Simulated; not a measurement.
P₂W in space group C2/m (No. 12; P on 4i, P on 4i, W on 4i) at seven volumes, LDA in a plane-wave PAW code, shape and atoms relaxed at each. One row is withheld.

```csv
V (Å³/atom),P (GPa)
12.939,24.41
13.365,?
13.792,6.86
14.219,0.00
14.645,-5.82
15.072,-10.75
15.498,-14.92
```

Fit the shown pressures and predict the withheld one.

Third-order Birch–Murnaghan: P = (3/2)B₀(x^(7/2) − x^(5/2))[1 + (3/4)(B′ − 4)(x − 1)] with x = (V₀/V)^(2/3). Least squares on the six rows gives V₀ = 14.219 Å³/atom, B₀ = 209.8 GPa, B′ = 4.44. At V = 13.365, x = 1.0422 and P = 14.91 GPa. The run itself gave 14.93 GPa.

The first step of the workflow began from a Materials Project structure, measured or hypothetical; the Crystallography Open Database files this formula in space group No. 12, but the cells were not matched. Its standing as an ambient phase is unchecked. The LDA relaxation kept the symmetry of its start; its stability against distortions is not shown here. No spin polarisation was allowed. Scalar-relativistic: spin–orbit coupling is off unless named, which matters more the heavier the elements.

Potentials: the earlier of the program's two PAW sets. The files were generated under PBE; for other functionals the program regenerates the frozen cores, and for LDA and PBEsol the local potential too.
